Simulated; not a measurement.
# SrCaTi₂O₆ (cubic perovskite sites, P4/mmm) by several functionals

All numbers come from an electronic-structure code. Simulation only: non-magnetic, and no claim that this is the phase found in nature.

SrCaTi₂O₆ on the sites of the cubic perovskite structure (relaxed group P4/mmm), relaxed with r2SCAN. It is tetragonal, P4/mmm (No. 123); conventional cell a = 3.880 Å, c = 7.756 Å, 11.68 Å³ an atom. Around Sr lie 12 O at 2.74–2.77 Å; around Ti lie 6 O at 1.91–1.96 Å; around O lie 2 Ti at 1.94 Å and 2 Ca at 2.71 Å and 2 Sr at 2.77 Å; around O lie 2 Ti at 1.96 Å and 4 Sr at 2.74 Å; around Ca lie 12 O at 2.71–2.74 Å; around O lie 2 Ti at 1.91 Å and 4 Ca at 2.74 Å.

```xyz
10
Lattice="3.8803 0.0000 0.0000 0.0000 3.8803 0.0000 0.0000 0.0000 7.7563" Properties=species:S:1:pos:R:3 pbc="T T T"
Sr    0.0000    0.0000    0.0000
Ti    1.9401    1.9401    1.9648
O     0.0000    1.9401    1.9828
O     1.9401    0.0000    1.9828
O     1.9401    1.9401    0.0000
Ca    0.0000    0.0000    3.8782
Ti    1.9401    1.9401    5.7915
O     0.0000    1.9401    5.7735
O     1.9401    0.0000    5.7735
O     1.9401    1.9401    3.8782
```

Relaxed lattice by functional, symmetry kept:
```tsv
functional	k mesh	a (Å)	c (Å)	volume (Å³/atom)
PBE	6×6×4	3.910	7.816	11.95
r2SCAN	6×6×4	3.880	7.756	11.68
PBEsol	6×6×4	3.867	7.730	11.56
```

Band edges at fixed r2SCAN geometry:

| level | k mesh | gap (eV) | kind | edges | least direct gap (eV) |
| --- | --- | --- | --- | --- | --- |
| PBE | 6×6×4 | 1.91 | indirect | M → Γ | 2.18 |
| PBE+SOC | 6×6×4 | 1.89 | indirect | M → Γ | 2.18 |
| r2SCAN | 6×6×4 | 2.29 | indirect | M → Γ | 2.55 |
| HSE06 | 4×4×2 | 3.36 | indirect | M → Γ | 3.64 |
| PBE0 | 4×4×2 | 4.10 | indirect | M → Γ | 4.40 |

PBE: smearing of 0.02 eV; the others have fixed occupations.
Wave cutoffs: 420 eV, 500 eV (r2SCAN).

The HSE06 gap is indirect, 3.36 eV (M to Γ), below the direct gap of 3.64 eV at X. Spin-orbit coupling changes the PBE gap by -0.01 eV, to 1.89 eV.

r2SCAN covers 26 % of the step from PBE to HSE06. Spin-orbit coupling moves the least or the direct gap by up to 0.01 eV, so it can be left out where a tenth of an eV counts. All these functionals give a gap of the same kind, indirect.

r2SCAN (ground state on 6×6×4): ε∞: 5.61 in all directions. Born charges, averaged over directions: Sr +2.54, Ti +7.11, O -3.22 to -3.21, Ca +2.52 e. The program notes that the ground state's band table doesn't vouch for all the bands that the response reads.

On the PBEsol cell (a = 3.867 Å, c = 7.730 Å), with PBEsol: 2 optical levels at Γ are imaginary (124i, 108i cm⁻¹, printed negative): the cell isn't a minimum and would distort. The clamped-ion dielectric constant comes out as 6.29 in all directions. Born charges, averaged over directions: Sr +2.58, Ti +7.28, O -3.29, Ca +2.56 e. The program notes that the ground state's band table doesn't vouch for all the bands that the response reads.

Only the levels marked +SOC include spin-orbit coupling.

The meshes of the hybrids are coarse, so their gaps aren't converged to the digits shown.

Time and hardware: 10 timed runs behind this needed 8.6 s to 2.3 min of wall time each (median 32 s), on 2 threads of AMD EPYC 7R13 (Zen 3), plus one NVIDIA H100 GPU for 5 of the runs. Of these: PBE band structure (10 atoms), 8.6 s on 2 threads; r2SCAN single point (10 atoms), 10 s on 2 threads; PBE relaxation (10 atoms), 27 s on 2 threads; r2SCAN relaxation (10 atoms), 37 s on 2 threads; PBE0 single point (10 atoms), 2 min on one NVIDIA H100 GPU, with 2 threads; PBEsol phonon run, 2.3 min on one NVIDIA H100 GPU, with 2 threads. The times give a sense of scale, and aren't a controlled comparison. The hosts were shared with other jobs. The program was a development build.
